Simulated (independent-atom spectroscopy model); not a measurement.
# X-ray reflectivity of B₄C / InP

Calculated: specular X-ray reflectivity by Parratt recursion with Névot-Croce roughness and Henke factors; no beam divergence or background; θ is the grazing angle of incidence, not 2θ. Photon energy 8047.8 eV; layers from the top.

```
layer  density (g/cm³)  thickness (nm)  roughness of its top (nm)
  B₄C             2.17            4.26                       0.94
  InP             4.81       substrate                       0.72
```

| θ (°) | log₁₀ R |
| --- | --- |
| 0.1 | -0.01 |
| 0.15 | -0.02 |
| 0.2 | -0.04 |
| 0.25 | -0.08 |
| 0.3 | -0.38 |
| 0.35 | -1.23 |
| 0.4 | -1.83 |
| 0.45 | -2.39 |
| 0.5 | -2.96 |
| 0.55 | -3.57 |
| 0.6 | -3.90 |
| 0.65 | -3.78 |
| 0.7 | -3.64 |
| 0.75 | -3.58 |
| 0.8 | -3.57 |
| 0.85 | -3.60 |
| 0.9 | -3.66 |
| 0.95 | -3.74 |
| 1 | -3.85 |
| 1.05 | -3.97 |
| 1.1 | -4.12 |
| 1.15 | -4.28 |
| 1.2 | -4.45 |
| 1.25 | -4.65 |
| 1.3 | -4.86 |
| 1.35 | -5.09 |
| 1.4 | -5.34 |
| 1.45 | -5.59 |
| 1.5 | -5.83 |
| 1.55 | -6.03 |
| 1.6 | -6.16 |
| 1.65 | -6.23 |
| 1.7 | -6.27 |
| 1.75 | -6.31 |
| 1.8 | -6.35 |
| 1.85 | -6.42 |
| 1.9 | -6.50 |
| 1.95 | -6.60 |
| 2 | -6.71 |
| 2.05 | -6.84 |
| 2.1 | -6.98 |
| 2.15 | -7.13 |
| 2.2 | -7.29 |
| 2.25 | -7.46 |
| 2.3 | -7.63 |
| 2.35 | -7.81 |
| 2.4 | -7.98 |
| 2.45 | -8.15 |
| 2.5 | -8.32 |
| 2.55 | -8.48 |
| 2.6 | -8.63 |
| 2.65 | -8.78 |
| 2.7 | -8.92 |

The reflectivity stays below one half from 0.3° on. Away from its ends the grid shows 1 minimum deeper than 0.02 in log₁₀ R, and log₁₀ R is -8.9 at 2.7°.
